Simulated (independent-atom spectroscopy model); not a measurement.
**Angle-resolved photoemission from 0.75 nm AlAs on InP**

Calculated: angle-resolved photoelectron peak ratio of a uniform film on a substrate, with effective attenuation lengths from TPP-2M inelastic mean free paths (nominal band gaps) corrected for elastic scattering by the single-scattering albedo, Dirac-Hartree-Slater cross sections, magic-angle geometry in the dipole approximation. Angles are from the surface normal. Film AlAs (3.35 g/cm³) on InP (4.81 g/cm³), photon energy 1486.7 eV, peaks As 3p3/2 (film) and In 3d5/2 (substrate).

Attenuation lengths: 2.68 nm for the film peak in the film, 2.16 nm for the substrate peak in the film and 1.98 nm in the substrate.

The ratio is R = R∞·[1 − exp(−d/(L_f cos θ))]/exp(−d/(L_s cos θ)), with L_f and L_s the first two lengths and R∞ = 0.2765 the ratio of the bulk signals, which holds the third.

```
emission angle (°)  film/substrate ratio
                 0                0.0955
                10                0.0973
                20                 0.103
                30                 0.114
                40                 0.133
                45                 0.148
                50                 0.168
                55                 0.196
```
